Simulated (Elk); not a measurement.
# Magneto-optics of FeNiPt2 (P4/mmm)

```yaml
crystal:
  lattice:
    - [3.85791, 0.00000, 0.00000]
    - [0.00000, 3.85791, 0.00000]
    - [0.00000, 0.00000, 3.63963]
  atoms:
    - { symbol: Fe, position: [0.00000, 0.00000, 0.00000] }
    - { symbol: Ni, position: [0.50000, 0.50000, 0.00000] }
    - { symbol: Pt, position: [0.50000, 0.00000, 0.50000] }
    - { symbol: Pt, position: [0.00000, 0.50000, 0.50000] }
```

Geometry: a structure from the Materials Project; nothing is relaxed.

Settings: LDA, 7×7×7 k mesh, Fermi–Dirac smearing of 0.03 eV. Elk is version 11.2.3 with local patches, all-electron APW+lo. Site moments are integrated in spheres about the atoms. Seed fields start moments on Fe1↑, Ni2↑, Pt3↑, Pt4↑.

Spin–orbit coupling is on, with moments along z. The ground state is converged again, to looser thresholds, on a 10×10×11 mesh, where the moments are read and the optical conductivity of independent particles is summed with a Lorentzian width of 0.3 eV and a Drude term of the same width. θ + iε = −σxy/(σxx √(1 + 4πiσxx/ω)) for light along z, polarised along x, and the spin magnetisation along +z, which has the majority spins' angular momentum along −z.

Site moments (μB): Fe1 2.99, Ni2 0.73, Pt3 0.36, Pt4 0.36. Cell moment 4.49 μB. Orbital moments in the spheres (μB, signed like the spin moments): Fe1 +0.063, Ni2 +0.025, Pt3 +0.055, Pt4 +0.055.

Where is the Kerr rotation largest under 7 eV, and what does the spectrum look like?

-0.78° at 5.4 eV.
```tsv
ħω (eV)	rotation θ (°)	ellipticity ε (°)	Re σxx (10¹⁵ s⁻¹)	ω Im σxy (10³⁰ s⁻²)
0.30	+0.003	+0.077	10.16	-0.022
0.60	-0.069	+0.199	7.40	+0.051
0.90	-0.203	+0.204	7.16	+0.182
1.20	-0.252	+0.138	7.43	+0.332
1.50	-0.266	+0.125	7.37	+0.439
1.80	-0.281	+0.097	7.11	+0.550
2.10	-0.277	+0.098	6.72	+0.579
2.39	-0.316	+0.128	6.34	+0.710
2.69	-0.377	+0.056	5.62	+0.816
2.99	-0.296	+0.066	5.05	+0.594
3.29	-0.374	+0.136	4.70	+0.714
3.59	-0.462	+0.109	4.43	+0.829
3.89	-0.537	+0.070	4.21	+0.912
4.19	-0.620	-0.027	4.03	+0.996
4.49	-0.620	-0.152	3.91	+0.967
4.79	-0.540	-0.206	3.84	+0.839
5.09	-0.651	-0.159	3.72	+0.991
5.39	-0.780	-0.444	3.57	+1.156
5.69	-0.538	-0.713	3.52	+0.881
5.99	-0.284	-0.646	3.55	+0.582
6.29	-0.250	-0.664	3.60	+0.603
6.59	-0.131	-0.726	3.65	+0.512
6.88	+0.158	-0.663	3.71	+0.108
```

Elk makes no search for lower states. An unnamed-code run of the same cell ends with similar spin moments, but no second code checked the orbital moments or the optical spectrum, which moves with the basis, the empty states and the mesh. Elk adds the coupling by second variation, which makes splittings of heavy p states low. The magnetic state is the one that this cell and start allow. It needn't be the compound's measured order, which may need a larger cell or be absent.

Timing: the Elk run behind this (4 atoms in its input) took 24 min of wall time on 2 threads of Arm Neoverse V2. Command: `OMP_NUM_THREADS=2 elk`. The host was shared, so the time is rough.
